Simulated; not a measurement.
Given:

Hf2Si:
```
CELL_PARAMETERS angstrom
      1.83522     1.05957     5.06643
     -1.83522     1.05957     5.06643
      0.00000    -2.11913     5.06643
ATOMIC_POSITIONS crystal
  Hf 0.76115 0.76115 0.76115
  Hf 0.23885 0.23885 0.23885
  Si 0.00000 0.00000 0.00000
```

This is the LDA-relaxed structure.

Problem. All from LDA (plane waves, PAW), unless another level is named. Predict the electronic character.

Solution. metallic (no gap).

Problem. And the density of states at the Fermi level?

Solution. 0.33 states/eV per atom (mean over ±0.08 eV).

Problem. Give the formation energy from the elements (no fitted shifts).

Solution. -0.25 eV/atom.

Space group R-3m. The start of the workflow was typed in or built on a structure type; neither database checked (COD, Materials Project) lists it. Its standing as an ambient phase is unchecked. Symmetry was held in the LDA relaxation; whether a distortion lowers the energy is not shown. The run is not spin-polarised. The volume moved by -41 % from the start of the relaxation. The references are the lowest solids computed at this level, not always the standard phases. Scalar-relativistic: spin–orbit coupling is off unless named, which matters more the heavier the elements.

Potentials: the earlier of the program's two PAW sets. The files were generated under PBE; for other functionals the program regenerates the frozen cores, and for LDA and PBEsol the local potential too.
